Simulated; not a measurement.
HfSO:
```
HfSO
1.0
    5.64535     0.00000     0.00000
    0.00000     5.64535     0.00000
    0.00000     0.00000     5.64535
Hf S O
4 4 4
Direct
  0.68004   0.81996   0.18004
  0.81996   0.18004   0.68004
  0.18004   0.68004   0.81996
  0.31996   0.31996   0.31996
  0.91753   0.41753   0.08247
  0.58247   0.58247   0.58247
  0.41753   0.08247   0.91753
  0.08247   0.91753   0.41753
  0.40573   0.59427   0.09427
  0.09427   0.40573   0.59427
  0.90573   0.90573   0.90573
  0.59427   0.09427   0.40573
```

Relaxed with PBEsol. Special points in fractions of this cell's reciprocal vectors: Γ (0.000, 0.000, 0.000); X (0.000, 0.500, 0.000); M (0.500, 0.500, 0.000); R (0.500, 0.500, 0.500); X1 (0.500, 0.000, 0.000).

**Question.** List the band energies nearest the valence-band maximum at these points for PBEsol with spin–orbit coupling in a plane-wave PAW code.

**Answer.** In eV from the valence-band maximum; about four levels below and three above (degenerate sets whole), none deeper than 8.9 eV; points with the same levels are listed once.

```csv
k,below,above
Γ,0.00 0.00 0.00 0.00,3.52 3.52 3.56 3.56 3.56 3.56
X,-0.51 -0.51 -0.49 -0.49,3.37 3.37 3.44 3.44 3.45 3.45
M,-0.78 -0.78 -0.78 -0.78,3.25 3.25 3.25 3.25
R,-0.77 -0.77 -0.77 -0.77 -0.77 -0.77,2.79 2.79 2.79 2.79 2.79 2.79
```

Space group P2_13. The workflow started from a Materials Project entry (that database holds measured and hypothetical structures alike); the Crystallography Open Database copy checked does not list it. Its standing as an ambient phase is unchecked. Symmetry was held in the PBEsol relaxation; whether a distortion lowers the energy is not shown. No spin polarisation was allowed.

Potentials: the later of the program's two PAW sets.
